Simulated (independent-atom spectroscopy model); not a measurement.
**X-ray reflectivity of SiO₂ / GaAs / Ir / SrTiO₃**

Calculated: specular X-ray reflectivity by Parratt recursion with Névot-Croce roughness and Henke factors; no beam divergence or background; θ is the grazing angle of incidence, not 2θ. Photon energy 17479.3 eV; layers from the top.

```tsv
layer	density (g/cm³)	thickness (nm)	roughness of its top (nm)
SiO₂	2.14	2.62	0.73
GaAs	4.98	8.9	0.24
Ir	20.46	3.05	0.42
SrTiO₃	5.12	substrate	0.67
```

| θ (°) | log₁₀ R |
| --- | --- |
| 0.08 | -0.02 |
| 0.11 | -0.04 |
| 0.14 | -0.08 |
| 0.17 | -0.28 |
| 0.2 | -0.66 |
| 0.23 | -0.67 |
| 0.26 | -0.70 |
| 0.29 | -0.86 |
| 0.32 | -1.07 |
| 0.35 | -1.27 |
| 0.38 | -1.43 |
| 0.41 | -1.59 |
| 0.44 | -1.75 |
| 0.47 | -1.91 |
| 0.5 | -2.11 |
| 0.53 | -2.38 |
| 0.56 | -2.75 |
| 0.59 | -3.12 |
| 0.62 | -3.29 |
| 0.65 | -3.37 |
| 0.68 | -3.51 |
| 0.71 | -3.65 |
| 0.74 | -3.77 |
| 0.77 | -3.95 |
| 0.8 | -4.24 |
| 0.83 | -4.34 |
| 0.86 | -4.07 |
| 0.89 | -3.87 |
| 0.92 | -3.82 |
| 0.95 | -3.92 |
| 0.98 | -4.13 |
| 1.01 | -4.43 |
| 1.04 | -4.64 |
| 1.07 | -4.60 |
| 1.1 | -4.52 |
| 1.13 | -4.52 |
| 1.16 | -4.64 |
| 1.19 | -4.88 |
| 1.22 | -5.27 |
| 1.25 | -5.79 |
| 1.28 | -5.85 |
| 1.31 | -5.53 |
| 1.34 | -5.35 |
| 1.37 | -5.32 |
| 1.4 | -5.42 |
| 1.43 | -5.67 |
| 1.46 | -6.16 |
| 1.49 | -7.01 |
| 1.52 | -6.49 |
| 1.55 | -6.05 |
| 1.58 | -5.89 |
| 1.61 | -5.92 |
| 1.64 | -6.10 |
| 1.67 | -6.48 |
| 1.7 | -7.33 |
| 1.73 | -7.86 |
| 1.76 | -6.86 |
| 1.79 | -6.57 |
| 1.82 | -6.50 |
| 1.85 | -6.60 |

The reflectivity stays below one half from 0.2° on. Away from its ends the grid shows 5 minima deeper than 0.02 in log₁₀ R, and log₁₀ R is -6.6 at 1.85°.
